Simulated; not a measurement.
Zr2Cu (MoSi2 or CaC2 type), relaxed with r²SCAN (plane waves, PAW): a = 3.218 Å, b = 3.218 Å, c = 11.193 Å, α = 90.00°, β = 90.00°, γ = 90.00°.

* **ΔH_f (eV/atom)**: -0.14

Task: The same phase is relaxed and computed with PBE in the same code. What are the cell and these values now?

Result: a = b = 3.2308 Å, c = 11.2030 Å, α = β = γ = 90.00°.

- ΔH_f (eV/atom) = -0.15

Standing as an ambient phase not checked: Zr2Cu, MoSi2 or CaC2 type. All cells were relaxed under the symmetry of their starts (and spin orders); stability against distortions was not tested throughout. Rows with no word on spin ran without spin polarisation. Spin–orbit coupling is left out wherever it is not named.

Potentials: the later of the program's two PAW sets.

The program is a plane-wave DFT code.

Formation energies count from the lowest solids of the elements computed at the same level, not from gases.
